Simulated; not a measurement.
A starting guess for Ru$_{3}$W:

```
CELL_PARAMETERS angstrom
      3.81878     0.00000     0.00000
      0.00000     3.81878     0.00000
      0.00000     0.00000     3.81878
ATOMIC_POSITIONS crystal
  Ru 0.00000 0.50000 0.50000
  Ru 0.50000 0.50000 0.00000
  Ru 0.50000 0.00000 0.50000
  W  0.00000 0.00000 0.00000
```

Q: What pressure does PBE (plane waves, PAW) find here?

A: 9.9 GPa.

Q: Cell and atoms are relaxed under the start's symmetry. What changes?

A: The volume grows by 3.0 % and the energy changes by -13 meV/atom; space group Pm-3m. Structure at the end of this first relaxation, on a coarse k-mesh:
```
CELL_PARAMETERS angstrom
      3.85682     0.00000     0.00000
      0.00000     3.85682     0.00000
      0.00000     0.00000     3.85682
ATOMIC_POSITIONS crystal
  Ru 0.00000 0.50000 0.50000
  Ru 0.50000 0.50000 0.00000
  Ru 0.50000 0.00000 0.50000
  W  0.00000 0.00000 0.00000
```

A made-up cell: these elements were put on the sites of a structure type; neither database checked (COD, Materials Project) lists it. Its standing as an ambient phase is unchecked. The PBE relaxation kept the symmetry of its start; its stability against distortions is not shown here. No spin polarisation was allowed. Scalar-relativistic: spin–orbit coupling is off unless named, which matters more the heavier the elements.

Potentials: the earlier of the program's two PAW sets.
